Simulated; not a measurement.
TiC (rock salt), relaxed and computed with several functionals (plane waves, PAW).

```
functional  a (Å)  ΔH_f (eV/atom)  B₀ by P(V) fit (GPa)  K_Hill (GPa)  G_Hill (GPa)  Θ_D (K)
----------  -----  --------------  --------------------  ------------  ------------  -------
PBEsol        [?]             [?]                   [?]           [?]           [?]      [?]
r²SCAN      4.328           -0.98                   262           262           193      953
LDA         4.261           -0.93                   282           282           198      958
```

Complete the blanks.


- PBEsol, a (Å): 4.293
- PBEsol, ΔH_f (eV/atom): -0.91
- PBEsol, B₀ by P(V) fit (GPa): 267
- PBEsol, K_Hill (GPa): 267
- PBEsol, G_Hill (GPa): 189
- PBEsol, Θ_D (K): 941

All cells were relaxed under the symmetry of their starts (and spin orders); stability against distortions was not tested throughout. Rows with no word on spin ran without spin polarisation.

Potentials: the later of the program's two PAW sets.

The program is a plane-wave DFT code.

Formation energies count from the lowest solids of the elements computed at the same level, not from gases.
